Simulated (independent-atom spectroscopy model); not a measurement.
## Tb₂Co₁₇: ion backscattering

Material: Tb₂Co₁₇, density 9.026 g/cm³ (from a DFT-relaxed cell). Calculated for a thin film: kinematic factor at the mean atomic weight, Rutherford cross section in the laboratory frame with L'Ecuyer screening, area = atoms × cross section. Energy loss, isotope splitting and nuclear resonances are left out, resolution is ideal, and atoms about as light as the ion give no peak.

Input settings:

```yaml
task: "rbs"
elements: ["Tb", "Co"]
counts: [2, 17]
density: 9.026   # g/cm^3
ion: "Li"
ion_energy: 2.0   # MeV
scattering_angle: 150   # deg
```

Conditions: 2 MeV ⁷Li ions, scattering angle 150°.

| energy (keV) | assignment | relative intensity | kinematic factor | cross section (b/sr) |
| --- | --- | --- | --- | --- |
| 1280 | Co | 100.0 | 0.6398 | 2.37 |
| 1696 | Tb | 68.7 | 0.8480 | 13.8 |

Problem. How do the shares of the listed intensity compare with the atomic fractions?

Solution. Co: 59.3 % of the intensity, 89.5 % of the atoms; Tb: 40.7 % of the intensity, 10.5 % of the atoms. The Rutherford cross section grows roughly as Z².
